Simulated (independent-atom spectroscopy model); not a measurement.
Simulated microprobe data: single-scattering Monte Carlo (8000 tracks, Dirac elastic cross sections, Joy-Luo stopping), k-ratios against notional pure-element standards, absorption on the way out, no fluorescence or Coster-Kronig feeding. H to Be give no line.

Question: At 25 keV and take-off angle 52.5° a compound of density 8.628 g/cm³ gives the k-ratios Sb Lα 0.592, Pd Lα 0.292. It holds only these elements. What is its simplest formula?

Answer: The composition follows by iterating the matrix correction: Sb₂Pd, with mass fractions Sb 69.6 %, Pd 30.4 %. The matrix corrections, mass fraction over k-ratio, are Sb 1.18, Pd 1.04; the escaping fractions of the generated X-rays are Sb 0.71, Pd 0.72.

Run: 1.2 s of CPU time on 1 thread of Intel(R) Xeon(R) Processor @ 2.60GHz (shared host), peak memory 0.87 GiB. The time includes the standards where they had not yet been cached.
